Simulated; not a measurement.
Ge₃H:
```xyz
8
Lattice="4.0682 0.0000 0.0000 -2.0341 3.5232 0.0000 0.0000 0.0000 47.0000" Properties=species:S:1:pos:R:3 pbc="T T F"
Ge     0.0000     0.0000    19.8179
Ge     0.0000     2.3488    20.6060
Ge     0.0000     2.3488    23.0848
Ge     2.0341     1.1744    23.9152
Ge     2.0341     1.1744    26.3940
Ge     0.0000     0.0000    27.1821
H      0.0000     0.0000    18.2590
H      0.0000     0.0000    28.7410
```
Free-standing layer in the xy plane with vacuum along z and no interaction between images.

Relaxed with PBE. Special points in fractions of this cell's reciprocal vectors: Γ (0.000, 0.000, 0.000); M (0.500, 0.000, 0.000); K (0.333, 0.333, 0.000).

List the band energies nearest the valence-band maximum at these points for PBE in a plane-wave PAW code.

In eV from the valence-band maximum; about four levels below and three above (degenerate sets whole), none deeper than 8.9 eV; points with the same levels are listed once.

```tsv
k	below	above
Γ	-0.54 -0.54 0.00 0.00	0.36 0.60 0.70
M	-2.51 -2.00 -1.89 -1.36	1.07 1.24 1.60
K	-3.60 -3.00 -2.21 -2.21	2.46 2.46 2.69
```

Space group P-3m1 (diamond (111) sheet of 3 bilayers). The layer was typed in or built on a layer type; whether it exists free-standing was not checked. The PBE relaxation kept the symmetry of its start; its stability against distortions is not shown here. Scalar-relativistic: spin–orbit coupling is off unless named, which matters more the heavier the elements.

Potentials: the later of the program's two PAW sets.
